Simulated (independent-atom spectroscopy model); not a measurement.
Simulated: refractive index n = 1 − δ + i β from Henke atomic scattering factors, independent atoms; the tables cover 30 eV to 30 keV.

The intended calculation: CsZnBP₂O₈, density 3.404 g/cm³, photon energy 524.9 eV.

Q: The run returned δ = 1.366e-04 and β = 3.064e-05. What was wrong with the input?

A: The density was typed ten times too small, and δ and β scale with it. The sound input gives δ = 1.366e-03 and β = 3.064e-04. The typed input was:

```yaml
formula: CsZnBP2O8
density: 0.3404   # g/cm3
photon_energy: 524.9   # eV
```
